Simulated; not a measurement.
hypothetical La (diamond)

```yaml
crystal:
  lattice:
    - [0.00000, 3.33976, 3.33976]
    - [3.33976, 0.00000, 3.33976]
    - [3.33976, 3.33976, 0.00000]
  atoms:
    - { symbol: La, position: [0.75000, 0.75000, 0.75000] }
    - { symbol: La, position: [0.50000, 0.50000, 0.50000] }
```

The slice is a {100} plane (indices of the conventional cell) through the point (0.750, 0.750, 0.750) (fractional), spanned by u = [100] and v = [0 1 -1] in vectors of this cell: u (4.72 Å) and v (4.72 Å, at 90° to u). It covers one period; positions are fractions (u, v).

All values below come from PBE (plane waves to 420 eV, PAW, scalar-relativistic). k mesh 12×12×12. These are valence fields of a PAW run, semicore shells included where kept as valence: close to a nucleus they are smooth pseudo fields. La is run without spin polarisation. La was placed on the diamond prototype; in this space group it isn't among the measured cells at hand, so it is a hypothetical phase, unless it forms under other conditions; the measured ambient cells at hand have space group No. 194 or 225. La was relaxed with its symmetry unable to fall. At some points atoms come closer than 0.75 of their covalent radii's sum; values there are unchecked.

Q: Sketch the electrostatic potential energy of an electron, from the cell's mean on this plane as a map.

A: 
```
|xxxxx  -=+++=-  xxxx|
|xxxx  .=+++++=.  xxx|
|xxx   -+*****+-   xx|
|xx   :+**###**+:   x|
|    :+*##%%%##*+:   |
|  .-+*#%%%%%%%#*+-. |
|--=+*#%%@@@@@%%#*+=-|
|==+**#%@@@@@@@%#**+=|
|=++*#%%@@@@@@@%%#*++|
|+++*#%%@@@@@@@%%#*++|
|=++*#%%@@@@@@@%%#*++|
|==+**#%@@@@@@@%#**+=|
|--=+*#%%@@@@@%%#*+=-|
|  .-+*#%%%%%%%#*+-. |
|    :+*##%%%##*+:   |
|xx   :+**###**+:   x|
|xxx   -+*****+-   xx|
|xxxx  .=+++++=.  xxx|
|xxxxx  -=+++=-  xxxx|
|xxxxx  -==+==-  xxxx|
```
Scale: ten equal steps from 1.00 (start of ' ') to 9.76 (end of '@'), in the order ' .:-=+*#%@'. Values: electrostatic potential energy of an electron, from the cell's mean, in eV. The map has 20 points along u (one character each, u = 0 at the left) and 20 along v (v = 0 in the bottom row). Points within 1 Å of a nucleus are blanked (x), as the pseudised field means little there. Values under 1 eV are set to 1. The zero, the cell's mean, hangs on the PAW cores.
